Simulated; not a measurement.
With r²SCAN (plane waves, PAW), ZrO₂ in the orthorhombic phase (Pbca; Zr on 8c, O on 8c, O on 8c) relaxes to a = 5.552 Å, b = 9.985 Å, c = 5.779 Å. O on 8c has 3 nearest neighbours from 2.09 Å (trigonal planar). Its formation energy from the elements is -3.66 eV/atom, with no fitted shifts.

The Kohn–Sham gap is 4.37 eV (direct). The valence maximum lies at Γ and the conduction minimum at Γ. HSE06 on the same cell gives 5.44 eV. Gap from r²SCAN with spin–orbit coupling: 4.37 eV. Electrons at the band edge weigh 0.56, 1.1, 3.5 mₑ (principal values). The hole mass is 1.7, 1.7, 1.8 mₑ (principal values).

Bader charges are Zr +2.70, O -1.36 to -1.33 e.

A made-up cell: these elements were put on the sites of a structure type; the Crystallography Open Database copy checked does not list it. It is not the phase usual at ambient conditions (space group No. 14). Symmetry was held in the r²SCAN relaxation; whether a distortion lowers the energy is not shown. No spin polarisation was allowed. The references are the lowest solids computed at this level, not always the standard phases (solids in place of the gases). Spin–orbit coupling is left out wherever it is not named.

Potentials: the later of the program's two PAW sets.
